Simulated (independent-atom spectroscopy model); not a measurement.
Calculated for a thin film: kinematic factor at the mean atomic weight, Rutherford cross section in the laboratory frame with L'Ecuyer screening, area = atoms × cross section. Energy loss, isotope splitting and nuclear resonances are left out, resolution is ideal, and atoms about as light as the ion give no peak. Conditions: 2 MeV ⁴He ions, scattering angle 170°.

Problem. Which composition gives this spectrum?

| energy (keV) | relative intensity |
| --- | --- |
| 725 | 2.6 |
| 1034 | 1.1 |
| 1497 | 9.6 |
| 1850 | 100.0 |

In this model the signal per atom, relative to the largest, is 0.00874 for the peak at 725, 0.0211 for the peak at 1034, 0.0956 for the peak at 1497, 1.00 for the peak at 1850.

A. MgMn₂Tl₂O₆
B. Mg₂Mn₃Tl₂O₄
C. Mg₂Mn₄Tl₄O₇
D. Mg₂Mn₂Tl₃O₇

Solution. A. Assignments: 725 O, 1034 Mg, 1497 Mn, 1850 Tl. Intensity over signal per atom gives O 2.6/0.00874 ≈ 300, Mg 1.1/0.0211 ≈ 50, Mn 9.6/0.0956 ≈ 100, Tl 100.0/1.00 ≈ 100, in the ratio 6 : 1 : 2 : 2.
